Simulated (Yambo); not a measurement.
Yambo run on ZnSe (wurtzite, space group P6_3mc, No. 186). The wavefunctions are norm-conserving PBE (stringent potentials; Quantum ESPRESSO, 104 Ry, without SOC) ones on a 3×3×2 mesh (44 occupied bands); a = b = 3.976 Å, c = 6.531 Å, α = β = 90.00°, γ = 120.00°.

Yambo input:

```
rim_cut
gw0
dyson
el_el_corr
HF_and_locXC
ppa
em1d
RandQpts= 1000000
RandGvec= 1 Ry
EXXRLvcs= 104 Ry
VXCRLvcs= 416 Ry
Chimod= "HARTREE"
% BndsRnXp
 27 | 419 |
%
NGsBlkXp= 15 Ry
% LongDrXp
 1.0 | 1.0 | 1.0 |
%
PPAPntXp= 27.2114 eV
% GbndRnge
 1 | 231 |
%
GTermKind= "BG"
DysSolver= "n"
ExtendOut
% QPkrange
 1 | 1 | 44 | 45 |
%
```

k points by index: 1 = Γ.

Table of the .qp output:

```
#    K-point    Band    Eo [eV]    E [eV]    E-Eo [eV]    Vxc [eV]    Vnlxc [eV]    Sc|Eo [eV]    Sc|E [eV]    dSc/dw|Eo [eV]    Re(Z)    Im(Z)
#
    1    44    0.000000    -0.672892    -0.672892    -17.19844    -19.98617    1.941203    2.114836    -7.020556    0.794910    -0.001347
    1    45    1.411747    1.544329    0.132582    -12.91638    -8.836362    -3.916583    -3.947433    -6.326616    0.811358    -0.001280
```
(The two width columns are left out.) Convergence of these settings isn't established.

Geometry relaxed with PBEsol.

This is not the ordinary phase of the substance.
